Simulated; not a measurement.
**SnO under uniaxial strain: field gradients at the nuclei**

Cell: a measured structure from the Crystallography Open Database (COD) whose atoms were relaxed with PBE, the cell held.

```yaml
crystal:
  lattice:
    - [3.79860, 0.00000, 0.00000]
    - [0.00000, 3.79860, 0.00000]
    - [0.00000, 0.00000, 4.84080]
  atoms:
    - { symbol: Sn, position: [0.50000, 0.00000, 0.24228] }
    - { symbol: Sn, position: [0.00000, 0.50000, 0.75772] }
    - { symbol: O, position: [0.00000, 0.00000, 0.00000] }
    - { symbol: O, position: [0.50000, 0.50000, 0.00000] }
```

Atom numbers follow the list; atoms alike are taken as one site, whose name carries the number of the first.

The numbers come from a DFT calculation (PBE, plane waves and PAW, scalar-relativistic, 420 eV cutoff, Γ-centred 12×12×10 k-points, Fermi–Dirac smearing 0.05 eV).

The cell is stretched along z (the third Cartesian axis of the run's cell), x and y held, and the ions relax again each time.

```
strain along z (%)  Sn: V along z (10²¹ V/m²)  O: V along z (10²¹ V/m²)
                -3                     -17.32                      0.53
                -2                     -17.46                      0.58
                -1                          ?                         ?
                 0                     -17.72                      0.68
                +1                     -17.84                      0.73
                +2                     -17.95                      0.77
                +3                     -18.05                      0.80
```

(1) Estimate the row at -1 % from the others.

## Answers

(1) Sn: -17.59; O: 0.64. Worked for Sn: a straight line through the other 6 rows has a slope of -0.123 × 10²¹ V/m² per per cent of strain and gives -17.58 at -1 %, against -17.59 from the run; over all rows the step per per cent runs from -0.14 at the compressed end to -0.10 at the stretched end. Worked for O: a straight line through the other 6 rows has a slope of 0.045 × 10²¹ V/m² per per cent of strain and gives 0.63 at -1 %, against 0.64 from the run; over all rows the step per per cent runs from 0.054 at the compressed end to 0.032 at the stretched end. For O-17 that is −0.028 MHz of C_Q per per cent.

With no gap above 0.1 eV, as in a metal, the gradients can converge slowly in k. Without spin–orbit coupling (the program notes it for Sn) the gradients can shift by some per cent, and by up to a factor of two, as the program warns. Semilocal functionals make gaps too small and can close them, so the real compound need not be a metal.

Run times: 7 timed runs behind this (inputs of 4 atoms) took 26 to 32 s of wall time each (median 28 s), on one thread of Intel Xeon 6975P-C (Granite Rapids). Launch command: `dft run input.yaml --threads 1 --pin off --max-ram 3072MiB --backend cpu --events-out ev --progress --plain --runs-dir out`. The hosts were shared, so the times are rough. The program was a development build.
